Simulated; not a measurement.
HfGe2:
```
CELL_PARAMETERS angstrom
      1.91697    -7.48425     0.00000
      1.91697     7.48425     0.00000
      0.00000     0.00000     3.79410
ATOMIC_POSITIONS crystal
  Hf 0.10482 0.89518 0.75000
  Hf 0.89518 0.10482 0.25000
  Ge 0.43880 0.56120 0.75000
  Ge 0.56120 0.43880 0.25000
  Ge 0.25028 0.74972 0.25000
  Ge 0.74972 0.25028 0.75000
```

Relaxed with the unnamed program at the PBE level (PAW). Indices refer to the conventional cell of Cmcm, a = 3.8339 Å, b = 14.9685 Å, c = 3.7941 Å, α = β = γ = 90.00°.

Question: Simulate the powder diffraction pattern (Cu Kα1, λ = 1.54056 Å; lines above 1 %) up to 2θ = 90°.

Answer: Simulated powder pattern, Cu Kα1, λ = 1.54056 Å (kinematic, ideal powder, no thermal factors, no anomalous dispersion; the 30 strongest lines at most, above 1 %, up to 2θ = 90°):

```tsv
2θ (°)	d (Å)	I/Imax (%)	hkl
11.81	7.484	2.1	(020)
23.76	3.742	5.0	(040)
23.94	3.714	8.2	(110)
26.31	3.384	19	(021)
29.35	3.040	10	(130)
33.74	2.654	5.6	(111)
35.97	2.495	19	(060)
37.89	2.372	100	(131)
38.11	2.360	12	(150)
43.37	2.085	12	(061)
47.38	1.917	15	(200)
47.91	1.897	15	(002)
54.25	1.689	2.1	(112)
54.65	1.678	4.7	(081)
55.01	1.668	5.5	(221)
57.19	1.609	3.3	(132)
60.64	1.526	7.7	(190)
60.89	1.520	8.2	(260)
61.34	1.510	8.0	(062)
62.80	1.478	5.8	(152)
65.93	1.416	5.3	(191)
66.17	1.411	7.1	(261)
69.68	1.348	9.6	(202)
75.19	1.263	3.7	(281)
78.70	1.215	3.2	(1 11 1)
80.76	1.189	6.8	(192)
80.99	1.186	7.2	(262)
81.09	1.185	3.8	(0 12 1)
81.76	1.177	11	(331)
82.55	1.168	11	(133)
```

The first step of the workflow began from a Materials Project structure, measured or hypothetical; the Crystallography Open Database files this formula in space group No. 63, but the cells were not matched. Its standing as an ambient phase is unchecked. The cell was relaxed with PBE under the symmetry of its start; its stability against distortions is not shown here. The run is not spin-polarised. Spin–orbit coupling is left out wherever it is not named.

Potentials: the earlier of the program's two PAW sets.
